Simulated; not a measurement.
A run. Input:

Input:
```yaml
crystal:
  lattice:
    - [-2.5254260316, 2.5254260316, 2.5254260316]
    - [2.5254260316, -2.5254260316, 2.5254260316]
    - [2.5254260316, 2.5254260316, -2.5254260316]
  atoms:
    - { symbol: Ba, position: [0.0, 0.0, 0.0] }
kpoints:
  mp_grid: { grid: [11, 11, 11] }
hamiltonian:
  xc: r2scan
  dispersion: d4
  pseudopotentials: { kind: paw }
scf:
  occupations: { method: gaussian, width: 0.1 }
relax:
  f_tol: 0.01
  max_steps: 60
  cell: { stress_tol: 0.004 }
output: { eigenvalues: true }
```

Output (shortened):

```
Pseudopotential: Ba, paw, valence charge 10
Functional definition: r2SCAN
Crystal: 1 atoms, lattice volume = 64.426 Å³
Basis set: ecut = 500 eV, 1601 PW (Γ), exchange–correlation on 128×128×128 points (64 copies of the dense FFT grid, shifted against one another)
Bands: 9, of which v1, the nominal top of the filled ones, is band 5 counted from 1 (4 counted from 0)
Symmetry: 48 space group operations
Space group: Im-3m (ITA 229), of the structure as read, at distance tolerance 4.0e-5 Å
k-points: 56 of 1331
SCF iter   1: F=—  HF=-5964.463120 eV  |F-HF|=—  |Δ(HF+E_count)|=         —  Δρ=2.94e-3  dr2=1.06e-2  dr2_τ=1.08e-3  ethr=1.77e-3  ⟨swp⟩=7.5  Hψ=4910  notcnv=0
preconditioner: auto → none
SCF iter   2: F=—  HF=-5964.507481 eV  |F-HF|=—  |Δ(HF+E_count)|=   4.44e-2  Δρ=1.20e-3  dr2=9.45e-4  dr2_τ=1.69e-4  ethr=1.06e-4  ⟨swp⟩=2.0  Hψ=1403  notcnv=0
SCF iter   3: F=—  HF=-5964.507948 eV  |F-HF|=—  |Δ(HF+E_count)|=   4.67e-4  Δρ=4.91e-4  dr2=1.15e-4  dr2_τ=1.13e-5  ethr=9.45e-6  ⟨swp⟩=2.5  Hψ=808  notcnv=0
SCF iter   4: F=—  HF=-5964.508117 eV  |F-HF|=—  |Δ(HF+E_count)|=   1.68e-4  Δρ=8.85e-5  dr2=4.65e-6  dr2_τ=2.49e-7  ethr=1.15e-6  ⟨swp⟩=2.0  Hψ=737  notcnv=0
SCF iter   5: F=—  HF=-5964.508121 eV  |F-HF|=—  |Δ(HF+E_count)|=   4.02e-6  Δρ=1.04e-5  dr2=7.23e-8  dr2_τ=1.23e-9  ethr=4.65e-8  ⟨swp⟩=2.9  Hψ=797  notcnv=0
SCF iter   6: F=-5964.508121 eV  HF=-5964.508121 eV  |F-HF|=8.38e-10  |Δ(HF+E_count)|=   1.45e-7  Δρ=1.11e-6  dr2=8.45e-10  dr2_τ=3.19e-11  ethr=7.23e-10  ⟨swp⟩=4.1  Hψ=3097  notcnv=0
SCF 1 converged in 6 iterations: F = -5964.508121 eV  dr2 = 8.45e-10
relax step   1: F+E_penalty+E_count = -5964.50812071 eV  Δ(F+E_penalty+E_count) = +0.000e0 eV  max|allowed force component| = 0.000e0 eV/Å  Δτ_max = 0.0000 Å  P = -0.005 GPa  Ω = 64.426 Å³  (6 SCF iters, dr2 threshold 1.00e-7 eV, accepted)
Crystal: 1 atoms, lattice volume = 64.417 Å³
iter 1 solved again at ethr=5.22e-11 eV; its pass at ethr=3.10e-3 eV (dr2=5.22e-9 eV) is discarded
SCF iter   1: F=—  HF=-5964.508121 eV  |F-HF|=—  |Δ(HF+E_count)|=         —  Δρ=2.96e-6  dr2=5.18e-9  dr2_τ=1.78e-8  ethr=5.22e-11  ⟨swp⟩=3.3  Hψ=5487  notcnv=0
preconditioner: auto → none
SCF iter   2: F=—  HF=-5964.508121 eV  |F-HF|=—  |Δ(HF+E_count)|=   2.48e-7  Δρ=8.95e-7  dr2=5.05e-10  dr2_τ=6.16e-11  ethr=5.18e-11  ⟨swp⟩=2.0  Hψ=793  notcnv=0
SCF iter   3: F=—  HF=-5964.508121 eV  |F-HF|=—  |Δ(HF+E_count)|=  5.80e-10  Δρ=4.73e-7  dr2=1.31e-10  dr2_τ=7.27e-12  ethr=1.00e-12  ⟨swp⟩=4.9  Hψ=1670  notcnv=0
SCF iter   4: F=-5964.508121 eV  HF=-5964.508121 eV  |F-HF|=3.64e-12  |Δ(HF+E_count)|=  2.40e-10  Δρ=6.65e-8  dr2=2.87e-12  dr2_τ=6.04e-14  ethr=1.00e-12  ⟨swp⟩=4.7  Hψ=1628  notcnv=0
SCF 2 converged in 4 iterations: F = -5964.508121 eV  dr2 = 2.87e-12
relax step   2: F+E_penalty+E_count = -5964.50812105 eV  Δ(F+E_penalty+E_count) = -3.402e-7 eV  max|allowed force component| = 0.000e0 eV/Å  Δτ_max = 0.0000 Å  P = -0.004 GPa  Ω = 64.417 Å³  energy of the carried Pulay correction = +1.029e-7 eV  (4 SCF iters, …
Crystal: 1 atoms, lattice volume = 64.417 Å³
iter 1 solved again at ethr=3.83e-8 eV; its pass at ethr=3.10e-3 eV (dr2=3.83e-6 eV) is discarded
SCF iter   1: F=—  HF=-5964.508120 eV  |F-HF|=—  |Δ(HF+E_count)|=         —  Δρ=1.07e-7  dr2=4.41e-12  dr2_τ=1.76e-12  ethr=3.83e-8  ⟨swp⟩=3.5  Hψ=6670  notcnv=0
preconditioner: auto → none
SCF iter   2: F=—  HF=-5964.508121 eV  |F-HF|=—  |Δ(HF+E_count)|=   5.68e-7  Δρ=6.93e-8  dr2=2.73e-12  dr2_τ=1.79e-12  ethr=4.41e-14 (applied; sched 1.00e-12)  ⟨swp⟩=4.2  Hψ=1321  notcnv=0
SCF iter   3: F=—  HF=-5964.508121 eV  |F-HF|=—  |Δ(HF+E_count)|=  9.09e-13  Δρ=4.33e-8  dr2=9.78e-13  dr2_τ=1.77e-13  ethr=2.73e-14 (applied; sched 1.00e-12)  ⟨swp⟩=1.9  Hψ=642  notcnv=0
SCF iter   4: F=-5964.508121 eV  HF=-5964.508121 eV  |F-HF|=5.46e-12  |Δ(HF+E_count)|=  4.55e-12  Δρ=4.15e-9  dr2=9.31e-15  dr2_τ=3.64e-15  ethr=1.00e-12  ⟨swp⟩=3.8  Hψ=2671  notcnv=0
SCF 3 converged in 4 iterations: F = -5964.508121 eV  dr2 = 9.31e-15
relax step   3: F+E_penalty+E_count = -5964.50812105 eV  Δ(F+E_penalty+E_count) = -3.638e-12 eV  max|allowed force component| = 0.000e0 eV/Å  Δτ_max = 0.0000 Å  P = -0.004 GPa  Ω = 64.417 Å³  stress off target by 3.61e-3 GPa  SCF on the basis re-selected at …
basis re-selected at this cell: Δ(F+E_penalty+E_count) = -3.638e-12 eV, ΔP =  0.000 GPa vs the last step
SCF converged after 4 iterations
Stability not checked: this state was not tested for a lower state beside it, because too few of the mixer's solves of this state at the end of the SCF gave a …
Free energy (F): -5964.508121 eV
Harris-Foulkes:  -5964.508121 eV  (|F-HF|=5.46e-12)
Internal energy: -5964.503411 eV  (E = F + TS)
E sigma→0 (E₀):  -5964.505766 eV
Entropy (-TS):   -0.004710 eV (-4.710 meV/atom)
Fermi energy:    5.724559 eV
--- Per-component energies (eV) ---
  E_band       = -91.985817
  E_kinetic    = 166.194794
  E_local      = -381.173822  (includes V_loc(G=0)·N_el)
  E_nonlocal   = 55.816151
  E_hartree    = 119.983773
  E_xc         = -154.978437
  E_vxc        = -144.678056  (∫ρ·V_xc dr)
  E_paw        = -5251.586618  (= ΣΔE_a)
  E_vpaw       = -35.304415  (= ΣTr[D̂ρ^β])
  E_aug_tail   = -0.000001  (compensation charges beyond the density's cutoff)
  E_vtau       = 7.191986  (kinetic-family band-sum trace: ∫τ·v_τ [+ j·A + Jᵃ·Aᵃ] dr)
  E_ewald      = -518.784795
  E_disp       = -0.044873  (pairwise vdW)
  E_core_change = 0.070416  (= ΣΔE_core)
  E_smearing   = -0.004710  (= −TS)
  E_closure    = 0.000000  (closes the sum)
  Σ components = -5964.508121   (vs F -5964.508121, Δ=0.00e0)
  [band-id]    e_kinetic+e_local+e_nonlocal+2·e_hartree+e_vxc+e_vpaw+e_augmentation_tail+e_vtau = -91.985817   (vs E_band -91.985817, Δ=2.07e-8)
--- Forces (eV/Å), atoms counted from 1 ---
  atom   1  Ba     0.00000000     0.00000000     0.00000000
  max |Σ_I F_I| component: 0.0 eV/Å
--- Stress (GPa, compression-positive) ---
       -0.003613       0.000000       0.000000
        0.000000      -0.003613       0.000000
        0.000000       0.000000      -0.003613
  P = ⅓ Tr σ = -0.0036 GPa (-0.036 kbar)
--- Band table (eV; the first three rows and the last of 56) ---
  k-point 0: bands = ["-24.1870", "-8.7492", "-8.7492", "-8.7492", "2.8905", "7.8550", "7.8550", "7.8550", "9.1771"]
  k-point 1: bands = ["-24.1836", "-8.7868", "-8.7604", "-8.7496", "3.0480", "7.7098", "7.7532", "8.0043", "8.9374"]
  k-point 2: bands = ["-24.1745", "-8.8853", "-8.7902", "-8.7505", "3.4856", "7.3527", "7.3848", "8.4423", "8.8246"]
  k-point 55: bands = ["-24.1145", "-9.0495", "-9.0423", "-9.0423", "5.2013", "5.2058", "9.5940", "9.5940", "9.8395"]
--- Relaxed structure (2 steps of the walk, 2 accepted, 1 SCFs on fresh bases) ---
  F+E_penalty+E_count = -5964.50812105 eV   max|allowed force component| = 0.000e0 eV/Å   (the final SCF, on the basis selected at the relaxed cell)
  cell:  # Å, volume = 64.4174 Å³
    - [-2.525308761951014, 2.525308761951014, 2.525308761951014]
    - [2.525308761951014, -2.525308761951014, 2.525308761951014]
    - [2.525308761951014, 2.525308761951014, -2.525308761951014]
  atoms:
    - { symbol: Ba, position: [0.0, 0.0, 0.0] }
```

Cost: roughly 15 core-seconds on shared cores.

The r²SCAN+D4 relaxation kept the symmetry of its start. The pairwise dispersion correction was not fitted to metals. Scalar-relativistic: spin–orbit coupling is off unless named, which matters more the heavier the elements.

Potentials: the later of the program's two PAW sets.

The program is a plane-wave DFT code.
